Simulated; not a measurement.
Starting structure of a cell relaxation (symmetry kept):

```
Nb Au
1.0
    -1.70800    1.70800    7.68295
     1.70800   -1.70800    7.68295
     1.70800    1.70800   -7.68295
Nb Au
3 2
Cartesian
  0.0000 0.0000 6.1573
  0.0000 0.0000 9.2086
  0.0000 0.0000 0.0000
  0.0000 0.0000 3.0571
  0.0000 0.0000 12.3088
```

The calculation used an electronic-structure code, DFT PBE+D3(BJ), scalar-relativistic, plane waves, PAW.

Cutoff 420 eV; k points 14×14×14 on the computed 5-atom cell (Γ-centred); Gaussian smearing, width 0.10 eV; no spin polarisation.

What does it relax to?

The volume falls by 0.65 Å³/atom to 17.28 Å³/atom, and the energy falls by 13.5 meV/atom. Final structure:
```xyz
5
Lattice="-1.6872 1.6872 7.5891 1.6872 -1.6872 7.5891 1.6872 1.6872 -7.5891" Properties=species:S:1:pos:R:3 pbc="T T T"
Nb    0.0000    0.0000    6.0793
Nb    0.0000    0.0000    9.0990
Nb    0.0000    0.0000    0.0000
Au    0.0000    0.0000    3.0263
Au    0.0000    0.0000   12.1519
```

Spin–orbit coupling is left out, which can shift energies with elements as heavy as these.

Cost: 1 run of about 3.8 core-minutes, on Intel Xeon Platinum 8488C (Sapphire Rapids) (shared hosts).